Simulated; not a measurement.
A starting guess for Ti:

```yaml
crystal:
  lattice:
    - [2.95000, 0.00000, 0.00000]
    - [-1.47500, 2.55477, 0.00000]
    - [0.00000, 0.00000, 4.68460]
  atoms:
    - { symbol: Ti, position: [0.33333, 0.66667, 0.75000] }
    - { symbol: Ti, position: [0.66667, 0.33333, 0.25000] }
```

What pressure does plane-wave PAW PBEsol find here?

-5.8 GPa.

Cell and atoms are relaxed under the start's symmetry. What changes?

The volume shrinks by 5.2 % and the energy changes by -18 meV/atom; space group P6_3/mmc. Structure at the end of this first relaxation, on a 13×13×7 k-mesh:
```yaml
crystal:
  lattice:
    - [2.89907, 0.00000, 0.00000]
    - [-1.44953, 2.51066, 0.00000]
    - [0.00000, 0.00000, 4.59625]
  atoms:
    - { symbol: Ti, position: [0.33333, 0.66667, 0.75000] }
    - { symbol: Ti, position: [0.66667, 0.33333, 0.25000] }
```

Symmetry was held in the PBEsol relaxation. No spin polarisation was allowed.

Potentials: the later of the program's two PAW sets.
